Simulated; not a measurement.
The relaxed structure here is a generated cell of Cu: the first start was made by placing the elements on the sites of a structure type, and the end was not matched to a known phase here, so it may be hypothetical. Known forms of Cu include space group No. 225.

The end point of a relaxation of Cu. Space group P6₃/mmc (No. 194), hcp (Mg type). These are r2SCAN (plane waves to 500 eV, PAW, scalar-relativistic) values and carry that method's errors.

Space group P6₃/mmc (No. 194); a = b = 2.5206 Å, c = 4.1609 Å, α = β = 90.00°, γ = 120.00°

| atom | site | symmetry | x | y | z |
|---|---|---|---|---|---|
| Cu | 2c | -6m2 | 0.3333 | 0.6667 | 0.2500 |

For Cu, the volume per atom is 11.45 Å³. The band gap comes out as zero (metallic), the density of states at the Fermi level comes out as about 0.39 states/eV/atom (0.05 eV Fermi–Dirac broadening, 21×21×11 k-mesh) and the shortest distances is Cu–Cu 2.52 Å. The k-mesh is 21×21×11.

No spin polarisation in the result.

The run could not lose the symmetry of its start: the end is stationary, and may be a saddle point rather than a minimum.
